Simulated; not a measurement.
Ca4IrN4: field gradients at two levels of theory

Cell: a Materials Project structure (computed, not necessarily an observed phase), taken as it stands.

Space group P-1 (No. 2); a = 5.9902, b = 6.1526, c = 8.3832 Å, α = 88.79°, β = 72.28°, γ = 70.34°.

```
site  Wyckoff  site symmetry       x       y       z
 Ca1       2i              1  0.7426  0.7823  0.8498
 Ca3       2i              1  0.2029  0.7230  0.0132
 Ca5       2i              1  0.0497  0.7337  0.4300
 Ca7       2i              1  0.5752  0.2115  0.3799
  Ir       2i              1  0.6129  0.7096  0.2396
 N11       2i              1  0.2950  0.9821  0.3752
 N13       2i              1  0.7416  0.9470  0.1203
 N15       2i              1  0.4104  0.5092  0.2102
 N17       2i              1  0.1587  0.5336  0.6815
```

One atom of each set is listed.

First run. Level of theory: DFT, PBE, plane waves and PAW, scalar-relativistic, collinear spin, 420 eV cutoff, Γ-centred 6×6×4 k-points, Fermi–Dirac smearing 0.05 eV. Start moments as typed (μB): 1 on each Ir, none on the rest.

```json
{"site": "Ca1", "V_zz (10²¹ V/m²)": "-2.27", "η": "0.28", "m (μB)": "0.00"}
{"site": "Ca3", "V_zz (10²¹ V/m²)": "4.72", "η": "0.76", "m (μB)": "0.00"}
{"site": "Ca5", "V_zz (10²¹ V/m²)": "5.53", "η": "0.83", "m (μB)": "0.00"}
{"site": "Ca7", "V_zz (10²¹ V/m²)": "3.32", "η": "0.87", "m (μB)": "0.00"}
{"site": "Ir", "V_zz (10²¹ V/m²)": "25.3", "η": "0.97", "m (μB)": "0.00"}
{"site": "N11", "V_zz (10²¹ V/m²)": "5.06", "η": "0.66", "m (μB)": "0.00"}
{"site": "N13", "V_zz (10²¹ V/m²)": "-4.53", "η": "0.51", "m (μB)": "0.00"}
{"site": "N15", "V_zz (10²¹ V/m²)": "5.14", "η": "0.38", "m (μB)": "0.00"}
{"site": "N17", "V_zz (10²¹ V/m²)": "-1.35", "η": "0.47", "m (μB)": "0.00"}
```

Second run. The same atoms and settings, except that the functional is r2SCAN and the cutoff is 500 eV.

Task: What does the second run give?

Result: 

```csv
site,V_zz,η,change of V_zz,m (μB)
Ca1,-2.35,0.28,-0.08,0.01
Ca3,5.03,0.75,+0.31,0.00
Ca5,5.74,0.86,+0.21,0.00
Ca7,3.58,0.75,+0.26,0.01
Ir,31.1,0.85,+5.82,0.19
N11,5.44,0.71,+0.38,0.05
N13,-5.16,0.50,-0.63,0.01
N15,5.50,0.45,+0.36,0.08
N17,-1.68,0.43,-0.33,0.10
```

The largest change of V_zz is on Ir, from 25.3 to 31.1. In per cent, |V_zz| changes by +3 to +8 on Ca, +23 on Ir, +7 to +14 on N (all sites that start above 2). The absolute magnetisation of the cell goes from 0.0 to 1.5 μB.

With no gap above 0.1 eV, as in a metal, the gradients can converge slowly in k. Spin–orbit coupling is left out, which by the program's warning shifts gradients at and beside heavy atoms such as Ir by some per cent, and by up to a factor of two.
For the first run: Semilocal functionals make gaps too small and can close them, so the real compound need not be a metal. The start moments die out, and the run ends without spin.
For the second run: The largest force is 0.5 eV/Å, so the atoms aren't at the calculated equilibrium and relaxing them would move these values. The program didn't check the stability of this electronic state in full, so a lower one may lie near. Semilocal functionals can leave a metal where correlation in the d or f shell opens a gap in the real compound, and that would change the values at and beside Ir. The run lost most of its start moments on Ir; a state with other moments may lie lower. The magnetic order is the one that the run reached from its start moments, not necessarily the measured one (the real compound may not order at all).

Cost: of two timed runs behind this (inputs of 18 atoms), the shorter needed 2.9 min of wall time and the longer 5.9 min, on 2 threads of Intel Xeon 6975P-C (Granite Rapids). Launch command: `dft run input.yaml --threads 2 --pin off --max-ram 5120MiB --backend cpu --events-out ev --progress --plain --runs-dir out`. The hosts were shared, so the times are rough. The program was a development build.
